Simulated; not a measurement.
## PaB6 (CaB6-type structure)

Computed with an electronic-structure code (plane waves, PAW, 420 eV cutoff): PBE, scalar-relativistic, collinear spin, 8×8×8 k-mesh, Gaussian smearing of 0.05 eV; PAW files: the program's generated set soft_2.

Space group Pm-3m (No. 221). a = 4.062 Å, b = 4.062 Å, c = 4.062 Å, α = 90.00°, β = 90.00°, γ = 90.00°
```
atom  site  symmetry       x       y       z
  Pa    1a      m-3m  0.0000  0.0000  0.0000
   B    6f      4m.m  0.1967  0.5000  0.5000
```

The cell came from substitution into a structure type; whether the compound takes it is for experiment to say.

Magnetic state: ferromagnetic, site spin moments Pa 0.19 μB.

The cell above was scaled in volume, and the atoms were relaxed at each volume within its symmetry. Energies are counted from the cell above.

Cell and atoms are those of this level's equilibrium.

```json
{"V (Å³/atom)": "9.05", "ΔE (meV/atom)": "19.4", "P (GPa)": "12.5", "largest moment (μB)": "0.00"}
{"V (Å³/atom)": "9.19", "ΔE (meV/atom)": "9.9", "P (GPa)": "8.8", "largest moment (μB)": "0.00"}
{"V (Å³/atom)": "9.38", "ΔE (meV/atom)": "2.3", "P (GPa)": "4.1", "largest moment (μB)": "0.00"}
{"V (Å³/atom)": "9.57", "ΔE (meV/atom)": "0.0", "P (GPa)": "0.0", "largest moment (μB)": "0.19"}
{"V (Å³/atom)": "9.76", "ΔE (meV/atom)": "2.0", "P (GPa)": "-3.7", "largest moment (μB)": "0.42"}
{"V (Å³/atom)": "9.95", "ΔE (meV/atom)": "8.5", "P (GPa)": "-7.2", "largest moment (μB)": "0.45"}
{"V (Å³/atom)": "10.24", "ΔE (meV/atom)": "25.5", "P (GPa)": "-11.8", "largest moment (μB)": "0.48"}
{"V (Å³/atom)": "10.53", "ΔE (meV/atom)": "50.3", "P (GPa)": "-15.8", "largest moment (μB)": "0.51"}
```

Question: Can a bulk modulus be trusted from these points?

Answer: No. The site moments jump between neighbouring points, so the points belong to different magnetic states and not to one curve.

The magnetic state changes along the curve.

These numbers lack spin–orbit coupling. The program flagged that the electronic state may be a saddle point and not a minimum. Site moments are of spin, integrated over atomic spheres.

A lower state of the open shells can't be excluded. The run is a metal.

Timing: 8 of the runs behind this (inputs of 7 atoms) needed 3.4 to 12 s of wall time each (median 4.6 s), on 4 threads (processor not recorded). The program was a development build.
